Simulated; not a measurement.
Given:

NbB (CsCl type, Pm-3m), a = b = c = 2.855 Å, α = β = γ = 90.00°.

This is the PBEsol-relaxed structure.

All from PBEsol (plane waves, PAW), unless another level is named. Predict the highest zone-centre frequency.

52.0 meV.

What about the bulk modulus (Birch–Murnaghan fit)?

2340 kbar.

The cell is a constructed one: a structure type filled with these elements; neither database checked (COD, Materials Project) lists it. COD files the formula under space group No. 63. Its standing as an ambient phase is unchecked. Symmetry was held in the PBEsol relaxation. At this level the phase is mechanically unstable. The run is not spin-polarised.

Potentials: the earlier of the program's two PAW sets. The files were generated under PBE; for other functionals the program regenerates the frozen cores, and for LDA and PBEsol the local potential too.
